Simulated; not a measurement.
Question: Ni₃Sn₄ in space group C2/m (No. 12; Ni on 2a, Ni on 4i, Sn on 4i, Sn on 4i) is relaxed with DFT-PBEsol with PAW potentials. What lattice parameters of the conventional cell result?

Answer: a = 12.113 Å, b = 4.034 Å, c = 5.188 Å, β = 105.3°.

Question: Give the free coordinates with the occupied sites.

Answer: In one choice of origin and axes:

| atom | site | symmetry | x | y | z |
|---|---|---|---|---|---|
| Ni | 2a | 2/m | 0.0000 | 0.0000 | 0.0000 |
| Ni | 4i | m | 0.2160 | 0.0000 | 0.3359 |
| Sn | 4i | m | 0.0724 | 0.5000 | 0.3130 |
| Sn | 4i | m | 0.1712 | 0.0000 | 0.8111 |

The workflow started from a Materials Project entry (that database holds measured and hypothetical structures alike); the Crystallography Open Database files this formula in space group No. 12, but the cells were not matched. Its standing as an ambient phase is unchecked. The cell was relaxed with PBEsol under the symmetry of its start; of distortions, only those at the zone centre were tested. No spin polarisation was allowed. Axis ratios of metals converge slowly with the k-mesh, so a and c are less sure than the volume. Scalar-relativistic: spin–orbit coupling is off unless named, which matters more the heavier the elements.

Potentials: the later of the program's two PAW sets.
